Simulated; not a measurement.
## Is this Ge4Pd stable against decomposition?

The calculation used DFT PBE, scalar-relativistic, plane waves, PAW. All cells share a 420 eV cutoff and Γ-centred k meshes spaced at most about 0.3 Å⁻¹ (about 0.25 or finer for metals, 2π included). No spin polarisation.

Formation energies are uncorrected and refer to the elements' standard structures at the same level.

These are static total energies at zero pressure.

The competitors are the elements and 5 reference phases of this chemical system (from databases or known types: Ge8Pd21, GePd, GePd2, GePd3, GePd5), relaxed at the same level; other known phases may be missing.

The candidate was reached from: random cell.

```cif
data_structure
_symmetry_space_group_name_H-M 'P6/mmm'
_symmetry_Int_Tables_number 191
_cell_length_a 4.6142
_cell_length_b 4.6142
_cell_length_c 5.4387
_cell_angle_alpha 90.000
_cell_angle_beta 90.000
_cell_angle_gamma 120.000
_cell_volume 100.28
loop_
_atom_site_label
_atom_site_type_symbol
_atom_site_symmetry_multiplicity
_atom_site_Wyckoff_symbol
_atom_site_fract_x
_atom_site_fract_y
_atom_site_fract_z
_atom_site_occupancy
Ge1 Ge 2 d 0.33333 0.66667 0.50000 1
Ge2 Ge 2 c 0.33333 0.66667 0.00000 1
Pd1 Pd 1 b 0.00000 0.00000 0.50000 1
```

The lowest competing mixture at this composition:

```json
{"phase": "Ge", "space group": "-", "source": "element", "share of atoms": "0.6000", "ΔE_f (eV/atom)": "-0.0032"}
{"phase": "GePd", "space group": "Pnma (No. 62)", "source": "Materials Project", "share of atoms": "0.4000", "ΔE_f (eV/atom)": "-0.456"}
```

The lowest database cell of Ge (-0.0032) lies slightly below the reference, hence the non-zero entry.

Task: What are the hull's energy here, the candidate's formation energy and its margin?

Result: The hull lies at -0.184 eV/atom, the weighted sum of the last column. The candidate has 0.127 eV/atom, which is 0.31 eV/atom above it. The candidate matches no cell in the subsets of the Crystallography Open Database and the Materials Project at hand. The margin is far too high for a likely synthesis.
